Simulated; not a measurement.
Relaxed InI (space group Cmcm):

```xyz
4
Lattice="2.4357 -6.5206 0.0000 2.4357 6.5206 0.0000 0.0000 0.0000 4.9326" Properties=species:S:1:pos:R:3 pbc="T T T"
In     2.4357     1.3802     3.6994
In     2.4357    -1.3802     1.2331
I      2.4357     4.6466     3.6994
I      2.4357    -4.6466     1.2331
```

Scan: atom 3 (I, nearest neighbour In at 3.266 Å; its periodic images, 4.9 Å or more away, move with it) is displaced along Cartesian [110], direction (0.707, 0.707, 0.000) in Cartesian axes, by s. The other atoms stay.

The numbers are results of PBE (plane waves to 420 eV, PAW, scalar-relativistic), not measurements. k mesh 6×6×6 (Γ-centred), Fermi-Dirac smearing 0.05 eV. E stands for the smeared free energy. InI was relaxed with its symmetry unable to fall. Spin-orbit coupling is left out, though I is heavy. ΔE is measured from the undisplaced structure.

The scan covers s from -0.650 to 0.650 Å in 11 points.

Task: Is this a single well or a double well?

Result: A single well with its minimum at or next to zero displacement.

Task: Is the energy the same for displacements of ±0.650 Å, and if not, which side lies higher?

Result: Not even: the negative side lies higher at ±0.650 Å. With its periodic images moving along, the atom's site symmetry in this cell is mm2.

Task: What force acts on the atom along the line at s = -0.650 Å?

Result: 1.09 eV/Å.

Task: What is the force constant k = d²E/ds² of this move at s = 0?

Result: 1.03 eV/Å².

(For displaced atoms, the force is minus the slope of the energy, and its curvature is a force constant, which sets phonon frequencies.)
